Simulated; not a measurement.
An input:

Input:
```yaml
crystal:
  lattice:
    - [2.8264156425, 0.0, 0.0]
    - [-1.4132078212, 2.447747748, 0.0]
    - [0.0, 0.0, 2.8596037436]
  atoms:
    - { symbol: N, position: [0.0, 0.0, 0.0] }
    - { symbol: W, position: [0.3333333333, 0.6666666667, 0.5] }
kpoints:
  mp_grid: { grid: [17, 17, 14] }
  band_path:
    path:
      - [[0.0, 0.0, 0.0], [0.5, 0.0, 0.0], [0.3333333333, 0.3333333333, 0.0], [0.0, 0.0, 0.0], [0.0, 0.0, 0.5], [0.5, 0.0, 0.5], [0.3333333333, 0.3333333333, 0.5], [0.0, 0.0, 0.5]]  # Γ-M-K-Γ-A-L-H-A
      - [[0.5, 0.0, 0.5], [0.5, 0.0, 0.0]]  # L-M
      - [[0.3333333333, 0.3333333333, 0.5], [0.3333333333, 0.3333333333, 0.0]]  # H-K
    npoints: 12
basis: { xc_grid: 2 }
hamiltonian:
  xc: lda
  pseudopotentials: { paw: { folder: ./paw }, kind: paw }
scf:
  n_extra_bands: 8
  convergence: { dr2_threshold: 0.0000000001 }
  occupations: { method: gaussian, width: 0.05 }
checkpoint: { write: metal.run }
output:
  forces: true
  stress: true
  eigenvalues: true
  cutoff_correction: 700 eV
  dos:
    e_range: [-15.0, 12.0]
    de: 0.05
    nscf_kmesh: { grid: [25, 25, 22] }
    projected: { site_lists: { cell: [N, W] } }
```

Q: How many symmetry operations and irreducible k-points will the run report?

A: 12 operations, 264 of 4046 k-points.

Q: With a cutoff of 420 eV, how many plane waves at Γ?

A: 393.

It took about 23 core-seconds (a rough figure) on shared server cores.

Space group P-6m2. The workflow started from an entry of the Crystallography Open Database (COD), which files this formula under 2 space groups. Its standing as an ambient phase is unchecked. The cell was relaxed with LDA under the symmetry of its start; of distortions, only those at the zone centre were tested. No spin polarisation was allowed. With an odd number of electrons in the cell and no spin polarisation, the count alone makes it a metal. Spin–orbit coupling is left out wherever it is not named.

Potentials: the earlier of the program's two PAW sets. The files were generated under PBE; for other functionals the program regenerates the frozen cores, and for LDA and PBEsol the local potential too.

The program is a plane-wave DFT code.
